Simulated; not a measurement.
Zn (diamond, Fd-3m) at seven volumes, DFT-PBEsol with PAW potentials, scaled uniformly. One row is withheld.

```csv
V (Å³/atom),P (GPa)
20.547,4.39
21.224,2.65
21.901,?
22.579,0.00
23.256,-0.98
23.933,-1.78
24.611,-2.43
```

**Question.** Fit the shown pressures and predict the withheld one.

**Answer.** P = (3/2)B₀(x^(7/2) − x^(5/2))[1 + (3/4)(B′ − 4)(x − 1)] with x = (V₀/V)^(2/3). Least squares on the six rows gives V₀ = 22.581 Å³/atom, B₀ = 35.9 GPa, B′ = 5.53. At V = 21.901, x = 1.0206 and P = 1.19 GPa. The run itself gave 1.20 GPa.

The start of the workflow was typed in or built on a structure type; neither database checked (COD, Materials Project) lists it. It is not the phase usual at ambient conditions (space group No. 194). The cell was relaxed with PBEsol under the symmetry of its start. At this level the phase is mechanically unstable.

Potentials: the earlier of the program's two PAW sets. The files were generated under PBE; for other functionals the program regenerates the frozen cores, and for LDA and PBEsol the local potential too.
